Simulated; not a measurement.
YGa2:
```
CELL_PARAMETERS angstrom
      4.17261     0.00000     0.00000
     -2.08631     3.61359     0.00000
      0.00000     0.00000     4.14353
ATOMIC_POSITIONS crystal
  Y  0.00000 0.00000 0.00000
  Ga 0.33333 0.66667 0.50000
  Ga 0.66667 0.33333 0.50000
```

This is the r²SCAN-relaxed structure.

Problem. All from the unnamed program at the r²SCAN level (PAW), unless another level is named. Predict the density of states at the Fermi level.

Solution. 0.36 states/eV per atom (mean over ±0.08 eV).

Problem. What about the formation energy from the elements (no fitted shifts)?

Solution. -0.79 eV/atom.

Space group P6/mmm. The first step of the workflow began from a Materials Project structure, measured or hypothetical; the Crystallography Open Database files this formula in space group No. 191, but the cells were not matched. Its standing as an ambient phase is unchecked. Symmetry was held in the r²SCAN relaxation; its stability against distortions is not shown here. No spin polarisation was allowed. The references are the lowest solids computed at this level, not always the standard phases. Scalar-relativistic: spin–orbit coupling is off unless named, which matters more the heavier the elements.

Potentials: the later of the program's two PAW sets.
